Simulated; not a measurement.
Each is relaxed and computed with PBEsol in a plane-wave PAW code. Which is the only metal?
(A) SnC, wurtzite
(B) SiGeC2, P-4m2 (Si on 1a, C on 2g, Ge on 1c)
(C) CoC, rock salt
(D) SiBCN, P3m1 (B on 1b, Si on 1c, C on 1b, N on 1c)

C, CoC, rock salt. CoC: metal; SnC: gap 0.96 eV (direct); SiBCN: gap 2.40 eV (indirect); SiGeC2: gap 1.38 eV (indirect). Typed or built starts, not in the databases checked: CoC, rock salt; SnC, wurtzite; SiBCN, P3m1 (B on 1b, Si on 1c, C on 1b, N on 1c); SiGeC2, P-4m2 (Si on 1a, C on 2g, Ge on 1c). Began spin-polarised and lost the moments: CoC, rock salt. All cells were relaxed under the symmetry of their starts (and spin orders); stability against distortions was not tested throughout. Scalar-relativistic: spin–orbit coupling is off unless named, which matters more the heavier the elements.

Potentials: the earlier of the program's two PAW sets. The files were generated under PBE; for other functionals the program regenerates the frozen cores, and for LDA and PBEsol the local potential too.
